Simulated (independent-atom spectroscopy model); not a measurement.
Calculated thin-foil intensities (RBEB ionisation, xraylib yields and rates) for an ideal detector. Only a fixed set of main lines is modelled (Kα, Kβ; from Sc Lℓ, Lη, Lα, Lβ1-4,6,15, Lγ1-3; from Gd Mα and Mβ, which are rough), and Siegbahn partners within 80 eV are merged at their weighted mean. Lines under 0.5 % are left out. Conditions: 100 keV beam, spectrum up to 20 keV.

Q: Every element of the compound shows at least one peak. Which elements are present, and in what ratio?

```tsv
energy (keV)	relative intensity
0.957	5.2
0.984	2.1
1.098	100.0
1.125	45.5
1.193	5.6
1.405	40.6
1.449	13.9
2.838	8.7
2.990	3.2
3.062	0.74
3.172	0.70
6.151	1.3
6.944	29.4
7.745	2.4
7.811	12.7
7.939	3.3
8.189	5.0
9.088	2.2
9.243	78.8
9.412	1.4
10.263	11.1
```

In this model the signal per atom, relative to the largest, is 0.821 for the peak at 1.098, 1.00 for the peak at 1.405, 0.855 for the peak at 2.838.

A: Er₄Ga₁₂Pd. Assignments: 0.957 Ga Lℓ, 0.984 Ga Lη, 1.098 Ga Lα1,2, 1.125 Ga Lβ1, 1.193 Ga Lβ3,4, 1.405 Er Mα1,2, 1.449 Er Mβ, 2.838 Pd Lα1,2, 2.990 Pd Lβ1, 3.062 Pd Lβ3,4, 3.172 Pd Lβ2,15, 6.151 Er Lℓ, 6.944 Er Lα1,2, 7.745 Er Lβ4, 7.811 Er Lβ1, 7.939 Er Lβ3, 8.189 Er Lβ2,15, 9.088 Er Lγ1, 9.243 Ga Kα1,2, 9.412 Er Lγ2,3, 10.263 Ga Kβ1,3. Intensity over signal per atom gives Ga 100.0/0.821 ≈ 120, Er 40.6/1.00 ≈ 41, Pd 8.7/0.855 ≈ 10, in the ratio 12 : 4 : 1.
